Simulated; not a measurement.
Given:

Relaxed IrO₂ (rutile):

```
IrO2
1.0
    4.52926     0.00000     0.00000
    0.00000     4.52926     0.00000
    0.00000     0.00000     3.17980
Ir O
2 4
Direct
  0.00000   0.00000   0.00000
  0.50000   0.50000   0.50000
  0.30843   0.30843   0.00000
  0.80843   0.19157   0.50000
  0.19157   0.80843   0.50000
  0.69157   0.69157   0.00000
```

Scan: atom 1 (Ir, nearest neighbour O at 1.976 Å; its periodic images, 3.2 Å or more away, move with it) is displaced along Cartesian [110], direction (0.707, 0.707, 0.000) in Cartesian axes, by s. The other atoms stay.

All values below come from PBE (plane waves to 420 eV, PAW, scalar-relativistic). k mesh 8×8×12 (Γ-centred), Fermi-Dirac smearing 0.05 eV. E stands for the smeared free energy. Left out: 4 of 11 points, with atoms too close for the PAW data. With partly filled bands, energies and forces of such displacements shift with the k mesh and the smearing. IrO2 is run without spin polarisation and with no Hubbard U. IrO2 was relaxed with its symmetry unable to fall. Spin-orbit coupling is left out, though Ir is heavy. The zero of ΔE is the undisplaced structure.

The scan covers s from -0.354 to 0.354 Å in 7 points.

Task: Is this a single well or a double well?

Result: A single well with its minimum at or next to zero displacement.

Task: Is the energy the same for equal positive and negative displacements?

Result: Even: the same for both signs. With its periodic images moving along, the atom's site symmetry in this cell is mmm.

Task: What force acts on the atom along the line at s = -0.354 Å?

Result: 17.3 eV/Å.

Task: What is the energy change at s = 0.354 Å?

Result: 2513 meV/cell.

Task: What is the force constant k = d²E/ds² of this move at s = 0?

Result: 31.8 eV/Å².

(A displaced cell: forces are minus the slopes of the energy, force constants its curvatures, and phonons follow from these.)
